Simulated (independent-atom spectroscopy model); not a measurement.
Model calculation of the refractive index n = 1 − δ + i β from Henke atomic scattering factors, independent atoms; the tables cover 30 eV to 30 keV.

The intended calculation: HfO₂, density 9.68 g/cm³, photon energy 4510.8 eV.

Question: This was typed. What does the program do?

```yaml
formula: HfO2
density: -9.68   # g/cm3
photon_energy: 4510.8   # eV
```

Answer: It refuses the input: density must be positive. The density has a minus sign. The sound input gives δ = 7.911e-05 and β = 1.210e-05.
